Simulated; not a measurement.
A starting guess for MgTe:

```yaml
crystal:
  lattice:
    - [4.52362, 0.00000, 0.00000]
    - [-2.26181, 3.91757, 0.00000]
    - [0.00000, 0.00000, 7.40865]
  atoms:
    - { symbol: Mg, position: [0.66667, 0.33333, 0.00000] }
    - { symbol: Mg, position: [0.33333, 0.66667, 0.50000] }
    - { symbol: Te, position: [0.66667, 0.33333, 0.62520] }
    - { symbol: Te, position: [0.33333, 0.66667, 0.12520] }
```

**Question.** What pressure and largest force component does the unnamed program at the PBE level (PAW) find here?

**Answer.** 1.9 GPa and 0.01 eV/Å.

**Question.** Cell and atoms are relaxed under the start's symmetry. What changes?

**Answer.** The volume grows by 5.1 % and the energy changes by -9 meV/atom; space group P6_3mc. Structure at the end of this first relaxation, on a coarse k-mesh:
```yaml
crystal:
  lattice:
    - [4.60877, 0.00000, 0.00000]
    - [-2.30439, 3.99132, 0.00000]
    - [0.00000, 0.00000, 7.49918]
  atoms:
    - { symbol: Mg, position: [0.66667, 0.33333, 0.00084] }
    - { symbol: Mg, position: [0.33333, 0.66667, 0.50084] }
    - { symbol: Te, position: [0.66667, 0.33333, 0.62436] }
    - { symbol: Te, position: [0.33333, 0.66667, 0.12436] }
```

The PBE relaxation kept the symmetry of its start. Scalar-relativistic: spin–orbit coupling is off unless named, which matters more the heavier the elements.

Potentials: the later of the program's two PAW sets.
